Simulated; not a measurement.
**Is this LaY₄F stable against decomposition?**

All numbers below come from an electronic-structure code, DFT PBE, scalar-relativistic, plane waves, PAW. All cells share a 420 eV cutoff and Γ-centred k meshes spaced at most about 0.3 Å⁻¹ (about 0.25 or finer for metals, 2π included). No spin polarisation.

Energies over the elements count from the elements' standard structures at the same level (F₂ as a molecule), with no fitted energy shifts.

These are static total energies at zero pressure.

The competitors are the elements and 4 reference phases of this chemical system (from databases or known types: LaF2, LaF3, YF, YF3), relaxed at the same level; other known phases may be missing.

The candidate was reached from: TbCeO4 type (P4/mmm).

```
La Y F
1.0
     4.99728    0.00000    0.00000
     0.00000    4.99728    0.00000
     0.00000    0.00000    7.31711
La Y F
1 4 1
Direct
  0.00000 0.00000 0.00000
  0.50000 0.00000 0.73272
  0.00000 0.50000 0.26728
  0.50000 0.00000 0.26728
  0.00000 0.50000 0.73272
  0.50000 0.50000 0.50000
```

The lowest competing mixture at this composition:

| phase | space group | source | share of atoms | ΔE_f (eV/atom) |
| --- | --- | --- | --- | --- |
| La | - | element | 0.1111 | 0.000 |
| Y | - | element | 0.6667 | 0.000 |
| LaF3 | P-3c1 (No. 165) | Materials Project | 0.2222 | -4.139 |

Question: What are the hull's energy here, the candidate's formation energy and its margin?

Answer: The hull lies at -0.920 eV/atom, the weighted sum of the last column. The candidate has -0.012 eV/atom, which is 0.91 eV/atom above it. The candidate matches no cell in the subsets of the Crystallography Open Database and the Materials Project at hand. The margin is far too high for a likely synthesis.
